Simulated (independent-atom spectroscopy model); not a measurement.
## Angle-resolved photoemission from 11 nm LiF on Si

Calculated: angle-resolved photoelectron peak ratio of a uniform film on a substrate, with effective attenuation lengths from TPP-2M inelastic mean free paths (nominal band gaps) corrected for elastic scattering by the single-scattering albedo, Dirac-Hartree-Slater cross sections, magic-angle geometry in the dipole approximation. Angles are from the surface normal. Film LiF (2.43 g/cm³) on Si (2.33 g/cm³), photon energy 5414.7 eV, peaks F 1s (film) and Si 1s (substrate).

Attenuation lengths: 14.0 nm for the film peak in the film, 11.0 nm for the substrate peak in the film and 6.42 nm in the substrate.

The ratio is R = R∞·[1 − exp(−d/(L_f cos θ))]/exp(−d/(L_s cos θ)), with L_f and L_s the first two lengths and R∞ = 0.4391 the ratio of the bulk signals, which holds the third.

| emission angle (°) | film/substrate ratio |
| --- | --- |
| 0 | 0.652 |
| 10 | 0.669 |
| 20 | 0.724 |
| 30 | 0.834 |
| 40 | 1.04 |
| 45 | 1.22 |
| 50 | 1.47 |
| 55 | 1.88 |
